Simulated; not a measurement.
**Polymorphs of NiF4**

Level of theory: DFT PBE, scalar-relativistic, plane waves, PAW. Settings: cutoff 420 eV, Γ-centred meshes spaced at most about 0.3 Å⁻¹, and about 0.25 Å⁻¹ or finer for metals (2π included), Gaussian smearing. Spin is collinear in cells that carry moments; the others ran without spin or lost their moments.

Formation energies are uncorrected and refer to the elements' standard structures at the same level (F₂ as a molecule).

All energies are static (0 K, no zero-point motion). Only the structures computed here compete, so a lower one can exist. The k mesh leaves some 4 meV/atom of noise in the energy of each metallic cell. Weakly bound directions are ill-defined at this level, which has no dispersion term (Cmmm at 15.0 Å³/atom, Cmmm at 15.4 Å³/atom, Cmmm at 14.3 Å³/atom, I4/mmm, Cmmm at 21.5 Å³/atom and others), and this can change margins and order among such cells. In such compounds of Ni a zero gap at this level may well be an artefact, since no Hubbard U is applied. The magnetic state reached may not be the lowest.

Invented guesses were relaxed alike, and ends that match in structure, energy and magnetic state were merged. ΔE counts from the first row. Coordination counts F atoms around Ni (those within 1.25 times the shortest such distance or 1.15 times the sum of covalent radii; a plus sign parts nearer from farther groups). The ends were matched against large subsets of the Crystallography Open Database and the Materials Project, so a missing match doesn't prove that a structure is unreported.

```
#                          reached from  type and space group  atoms  Å³/atom  coordination  ΔE (meV/atom)  gap on mesh (eV)           moments  in databases
1  VF4 type (C2/m), changed on relaxing         Cmmm (No. 65)      5     15.0        Ni 2+4              0              0.00  parallel, 0.7 μB      no match
2                     OsCl4 type (Cmmm)         Cmmm (No. 65)      5     15.4          Ni 6              1              0.00  parallel, 0.6 μB      no match
3  VF4 type (C2/m), changed on relaxing         Cmmm (No. 65)      5     14.3          Ni 6             17              0.00              none      no match
4                           random cell      I4/mmm (No. 139)      5     13.3          Ni 6             49              0.00  parallel, 0.5 μB      no match
5                           random cell         Cmmm (No. 65)      5     21.5          Ni 4            114              0.04  parallel, 1.1 μB      no match
6                     SiF4 type (I-43m)       I-43m (No. 217)      5     19.1          Ni 4            117              0.00  parallel, 2.1 μB      no match
7                     SnI4 type (P-43m)       P-43m (No. 215)      5     18.9          Ni 4            122              0.00  parallel, 2.1 μB      no match
```

The first two are tied within the noise. The first: Space group Cmmm (No. 65), orthorhombic, a = 6.087 Å, b = 8.394 Å, c = 2.929 Å. Ni is surrounded by 2 F at 1.74 Å and 4 F at 1.90 Å; around F on a site of symmetry 2mm lie 2 Ni at 1.90 Å; F on a site of symmetry m2m has 1 Ni at 1.74 Å. Its energy over the elements is −1.28 eV/atom. It lies below the elements, which doesn't yet make it stable against other compounds or structures. An observed structure of this formula, if there is one, may be missing.

```yaml
crystal:
  lattice:
    - [3.04332, -4.19698, 0.00000]
    - [3.04332, 4.19698, 0.00000]
    - [0.00000, 0.00000, 2.92856]
  atoms:
    - { symbol: Ni, position: [0.00000, 0.00000, 0.00000] }
    - { symbol: F, position: [0.19906, 0.19906, 0.50000] }
    - { symbol: F, position: [0.80095, 0.80095, 0.50000] }
    - { symbol: F, position: [0.79266, 0.20734, 0.00000] }
    - { symbol: F, position: [0.20734, 0.79266, 0.00000] }
```

The second: Space group Cmmm (No. 65), orthorhombic, a = 7.140 Å, b = 7.363 Å, c = 2.920 Å. Ni has 2 F at 1.74 Å and 4 F at 1.90 Å; F on a site of symmetry 2mm has 2 Ni at 1.90 Å; F on a site of symmetry m2m has 1 Ni at 1.74 Å. Cells relaxed within their symmetry can be saddle points.

```xyz
5
Lattice="3.5701 -3.6816 0.0000 3.5701 3.6816 0.0000 0.0000 0.0000 2.9204" Properties=species:S:1:pos:R:3 pbc="T T T"
Ni    0.0000    0.0000    0.0000
F     5.9317    0.0000    1.4602
F     1.2085    0.0000    1.4602
F     3.5701   -1.9381    0.0000
F     3.5701    1.9381    0.0000
```

Some types were kept out of the candidates beforehand, so the set may lack a known form.
